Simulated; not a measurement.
Ti2Cu:
Space group I4/mmm (No. 139); a = b = 2.899 Å, c = 10.591 Å, α = β = γ = 90.00°

```json
[
 {"atom": "Ti", "site": "4e", "symmetry": "4mm", "x": "0.0000", "y": "0.0000", "z": "0.3385"},
 {"atom": "Cu", "site": "2a", "symmetry": "4/mmm", "x": "0.0000", "y": "0.0000", "z": "0.0000"}
]
```
(The calculation used a cell of 3 atoms; values per cell refer to that cell.)

This is the PBEsol-relaxed structure.

### Question
All from plane-wave PAW PBEsol, unless another level is named. Estimate the density of states at the Fermi level.

### Answer
0.50 states/eV per atom (mean over ±0.08 eV).

### Question
And the formation energy from the elements (no fitted shifts)?

### Answer
-116 meV/atom.

The workflow started from a Materials Project entry (that database holds measured and hypothetical structures alike); the Crystallography Open Database copy checked does not list it. Whether it is the stable phase at ambient conditions was not checked. The PBEsol relaxation kept the symmetry of its start; whether a distortion lowers the energy is not shown. The run is not spin-polarised. Axis ratios of metals converge slowly with the k-mesh, so a and c are less sure than the volume. The references are the lowest solids computed at this level, not always the standard phases.

Potentials: the later of the program's two PAW sets.
